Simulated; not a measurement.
NaGa$_{4}$:
```yaml
crystal:
  lattice:
    - [-2.13732, 2.13732, 5.66880]
    - [2.13732, -2.13732, 5.66880]
    - [2.13732, 2.13732, -5.66880]
  atoms:
    - { symbol: Na, position: [0.00000, 0.00000, 0.00000] }
    - { symbol: Ga, position: [0.75000, 0.25000, 0.50000] }
    - { symbol: Ga, position: [0.25000, 0.75000, 0.50000] }
    - { symbol: Ga, position: [0.38936, 0.38936, 0.00000] }
    - { symbol: Ga, position: [0.61064, 0.61064, 0.00000] }
```

Relaxed with PBE. Special points in fractions of this cell's reciprocal vectors: Γ (0.000, 0.000, 0.000); X (0.000, 0.000, 0.500); P (0.250, 0.250, 0.250); N (0.000, 0.500, 0.000); M (0.500, 0.500, -0.500); S (0.286, 0.714, -0.286); S0 (-0.286, 0.286, 0.286); R (-0.071, 0.071, 0.500); G (0.500, 0.500, -0.071).

List the band energies nearest the Fermi level at these points for DFT-PBE with PAW potentials.

In eV from the Fermi level; about four levels below and three above (degenerate sets whole), none deeper than 8.9 eV; points with the same levels are listed once.

```
k                    below                above
-  -----------------------  -------------------
Γ  -4.78 -1.99 -1.46 -1.46       1.02 1.02 1.73
X  -5.71 -2.82 -2.42 -0.92       0.74 1.42 2.09
P  -5.72 -2.76 -1.82 -1.82       0.30 3.04 3.04
N  -5.08 -3.67 -0.47 -0.04       0.59 0.62 1.43
M  -2.10 -1.87 -1.87 -0.30  0.92 1.17 2.96 2.96
S  -5.53 -2.39 -1.35 -0.47       0.73 1.17 2.05
R  -4.58 -3.18 -1.98 -0.83       0.82 1.48 2.29
```

Space group I4/mmm. The first step of the workflow began from a Materials Project structure, measured or hypothetical; the Crystallography Open Database files this formula in space group No. 139, but the cells were not matched. Whether it is the stable phase at ambient conditions was not checked. The PBE relaxation kept the symmetry of its start; whether a distortion lowers the energy is not shown. Spin–orbit coupling is left out wherever it is not named.

Potentials: the later of the program's two PAW sets.
